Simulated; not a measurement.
RbCl:
```yaml
crystal:
  lattice:
    - [0.00000, 3.30724, 3.30724]
    - [3.30724, 0.00000, 3.30724]
    - [3.30724, 3.30724, 0.00000]
  atoms:
    - { symbol: Rb, position: [0.00000, 0.00000, 0.00000] }
    - { symbol: Cl, position: [0.50000, 0.50000, 0.50000] }
```

Relaxed with r²SCAN. Special points in fractions of this cell's reciprocal vectors: Γ (0.000, 0.000, 0.000); X (0.500, 0.000, 0.500); U (0.625, 0.250, 0.625); K (0.375, 0.375, 0.750); L (0.500, 0.500, 0.500); W (0.500, 0.250, 0.750).

Task: List the band energies nearest the valence-band maximum at these points for the unnamed program at the r²SCAN with spin–orbit coupling level (PAW).

Result: In eV from the valence-band maximum; about four levels below and three above (degenerate sets whole), none deeper than 8.9 eV; points with the same levels are listed once.

| k | below | above |
|---|---|---|
| Γ | 0.00 0.00 0.00 0.00 | 5.51 5.51 8.54 8.54 8.54 8.54 |
| X | -0.19 -0.19 -0.10 -0.10 | 6.63 6.63 8.79 8.79 |
| U | -0.33 -0.33 -0.24 -0.24 | 7.37 7.37 9.12 9.12 |
| L | -0.39 -0.39 -0.33 -0.33 | 8.12 8.12 8.44 8.44 |
| W | -0.29 -0.29 -0.27 -0.27 | 8.09 8.09 8.09 8.09 |

Space group Fm-3m (rock salt). Symmetry was held in the r²SCAN relaxation; phonons on a q-mesh show no instability.

Potentials: the later of the program's two PAW sets.
